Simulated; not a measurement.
In$_{2}$Te$_{3}$:
```xyz
45
Lattice="0.0000 9.2096 9.2096 9.2096 0.0000 9.2096 9.2096 9.2096 0.0000" Properties=species:S:1:pos:R:3 pbc="T T T"
In    13.7499     7.7537     7.7537
In    10.6654    10.6654    13.7499
In     4.6692     7.7537    10.6654
In     7.7537    10.6654     4.6692
In    13.7499    10.6654    10.6654
In    10.6654     7.7537     4.6692
In     4.6692    10.6654     7.7537
In     7.7537     7.7537    13.7499
In    10.6654     4.6692     7.7537
In    10.6654    13.7499    10.6654
In     7.7537    13.7499     7.7537
In     7.7537     4.6692    10.6654
In     4.6048     4.6048     7.7202
In     1.4893     4.6048     4.6048
In     4.6048     4.6048     1.4893
In     7.7202     4.6048     4.6048
In     4.6048     1.4893     4.6048
In     4.6048     7.7202     4.6048
Te     6.4868     9.2096     9.2096
Te     9.2096     9.2096     6.4868
Te    11.9324     9.2096     9.2096
Te     9.2096     9.2096    11.9324
Te     9.2096    11.9324     9.2096
Te     9.2096     6.4868     9.2096
Te     6.3970     2.8126     9.0110
Te     0.1985     6.3970     6.3970
Te     2.8126     2.8126     0.1985
Te     9.0110     6.3970     2.8126
Te     6.3970     6.3970     0.1985
Te     0.1985     2.8126     2.8126
Te     2.8126     6.3970     9.0110
Te     9.0110     2.8126     6.3970
Te     2.8126     0.1985     2.8126
Te     2.8126     9.0110     6.3970
Te     6.3970     9.0110     2.8126
Te     6.3970     0.1985     6.3970
Te    12.4587    12.4587    12.4587
Te    15.1700    15.1700    12.4587
Te    15.1700    12.4587    15.1700
Te    12.4587    15.1700    15.1700
Te    12.0512     6.3680    12.0512
Te     6.3680    12.0512    12.0512
Te     6.3680     6.3680     6.3680
Te    12.0512    12.0512     6.3680
Te     0.0000     0.0000     0.0000
```

Relaxed with PBEsol. Special points in fractions of this cell's reciprocal vectors: Γ (0.000, 0.000, 0.000); X (0.500, 0.000, 0.500); U (0.625, 0.250, 0.625); K (0.375, 0.375, 0.750); L (0.500, 0.500, 0.500); W (0.500, 0.250, 0.750).

Question: List the band energies nearest the Fermi level at these points for PBEsol in a plane-wave PAW code.

Answer: In eV from the Fermi level; about four levels below and three above (degenerate sets whole), none deeper than 8.9 eV; points with the same levels are listed once.

```json
[
 {"k": "Γ", "below": "-0.19 -0.07 -0.07 -0.07", "above": "0.12 0.24 0.24 0.24"},
 {"k": "X", "below": "-0.78 -0.70 -0.19 -0.19", "above": "0.24 0.76 0.87 0.87"},
 {"k": "U", "below": "-0.85 -0.60 -0.36 -0.14", "above": "0.38 0.73 0.84"},
 {"k": "L", "below": "-0.85 -0.78 -0.08 -0.08", "above": "0.10 0.54 0.62 0.62"},
 {"k": "W", "below": "-0.92 -0.54 -0.38 -0.20", "above": "0.53 0.66 0.85"}
]
```

Space group F-43m. The workflow started from a Materials Project entry (that database holds measured and hypothetical structures alike); the Crystallography Open Database files this formula in space group No. 216, but the cells were not matched. Its standing as an ambient phase is unchecked. Symmetry was held in the PBEsol relaxation; whether a distortion lowers the energy is not shown. A small band overlap can be real or an error of a semilocal functional. The Fermi level of a semimetal is unsure by some 0.05 eV on such meshes. Spin–orbit coupling is left out wherever it is not named.

Potentials: the earlier of the program's two PAW sets. The files were generated under PBE; for other functionals the program regenerates the frozen cores, and for LDA and PBEsol the local potential too.
